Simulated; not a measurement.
## Al: one input, then a changed one

The cell comes from COD entry 9012002, which wasn't checked; take it as a given geometry.

First run: DFT, PBE, all-electron LAPW, scalar-relativistic.

Command: `dft run input.yaml --threads 1 --pin off --max-ram 2048MiB --backend cpu --events-out ev --progress --plain --runs-dir out` The run took 5.9 s on 1 thread of Arm Neoverse V1, with other jobs on the host.

```yaml
crystal:
  lattice:
    - [0.0, 2.024805, 2.024805]
    - [2.024805, 0.0, 2.024805]
    - [2.024805, 2.024805, 0.0]
  atoms:
    - { symbol: Al, position: [0.0, 0.0, 0.0] }
kpoints:
  mp_grid: { grid: [14, 14, 14] }
scf:
  occupations: { method: fermi_dirac, width: 0.05 }
hamiltonian:
  xc: pbe
  pseudopotentials: { kind: all_electron, lapw: { basis_error: 0.001 } }
output:
  forces: true
  stress: true
relax:
  f_tol: 0.005
  max_steps: 80
  cell: {}
```

Result: converged; relaxed volume 16.450 Å³/atom; 11 SCF iterations in all.

The input is then changed:

```diff
@@ -7,5 +7,5 @@
     - { symbol: Al, position: [0.0, 0.0, 0.0] }
 kpoints:
-  mp_grid: { grid: [14, 14, 14] }
+  mp_grid: { grid: [9, 9, 9] }
 scf:
   occupations: { method: fermi_dirac, width: 0.05 }
```

**Question.** What does the second run give?

**Answer.** It converged; energy at zero smearing +22.4 meV/atom from the first run; relaxed volume 16.557 Å³/atom; 9 SCF iterations in all.

The results part of its log:

```
basis re-selected at this cell: Δ(F+E_penalty+E_count) = +8.211e-8 eV, ΔP = +0.000 GPa vs the last step (what re-selecting the basis moved, after the strain that the cell walked since its last selection, with what the two solves' SCF thresholds leave and, on support functions, any second-order correction that the steps lacked; it is no measure of the basis error at this ecutwfc). This SCF's stress stands 3.07e-2 GPa from its target on what of the cell is left free (relax.cell.stress_tol is 5.00e-2 GPa) and its largest allowed force component is 0.00e0 eV/Å (relax.f_tol is 5.00e-3 eV/Å): within both
SCF converged after 2 iterations
Free energy (F): -6607.495834 eV
Harris-Foulkes:  -6607.495834 eV  (|F-HF|=2.91e-11)
Internal energy: -6607.490685 eV  (E = F + TS)
E sigma→0 (E₀):  -6607.493259 eV
Entropy (-TS):   -0.005149 eV (-5.149 meV/atom)
Fermi energy:    9.750071 eV
--- Per-component energies (eV) ---
  E_band       = -501.911602
  E_kinetic    = 6621.013010
  E_xc         = -507.164356
  E_electrostatic = -12721.339339  (all electrons and nuclei)
  E_smearing   = -0.005149  (= −TS)
  E_closure    = 0.000000  (closes the sum)
  E_atoms      = -6603.782923  (free atoms, spherical and without spin; not in F)
  Σ components = -6607.495834   (vs F -6607.495834, Δ=0.00e0)
  Basis errors (estimates in eV, not in F): energy 3.0e-4 per atom: plane waves 2.7e-4 (1.4e-4 summed), levels above the bands 3.6e-81, relativity 4.6e-9, radial functions 2.6e-5, core shells 1.1e-16; eigenvalues (radial functions only) 9.6e-6; not estimated: angular momenta, meshes, grids; target (lapw.basis_error) 1.0e-3; muffin-tin radii Al 1.388 Å
--- Forces (eV/Å), atoms counted from 1 ---
  atom   1  Al    -0.00000000    -0.00000000     0.00000000
  max |Σ_I F_I| component: 2.67e-32 eV/Å
--- Stress (GPa, compression-positive) ---
        0.030684       0.000000       0.000000
        0.000000       0.030684       0.000000
        0.000000       0.000000       0.030684
  P = ⅓ Tr σ = 0.0307 GPa (0.307 kbar)
--- Relaxed structure (2 steps of the walk, 2 accepted, 1 SCFs on fresh bases) ---
  F+E_penalty+E_count = -6607.49583390 eV   max|allowed force component| = 0.000e0 eV/Å   (the final SCF, on the basis selected at the relaxed cell)
  cell:  # Å, volume = 16.5566 Å³
    - [-1.5286116098686772e-34, 2.0229276073593088, 2.0229276073593088]
    - [2.0229276073593088, 2.547686016447794e-35, 2.0229276073593088]
    - [2.0229276073593088, 2.0229276073593088, -3.8215290246716928e-34]
  atoms:
    - { symbol: Al, position: [0.0, 0.0, 0.0] }
```
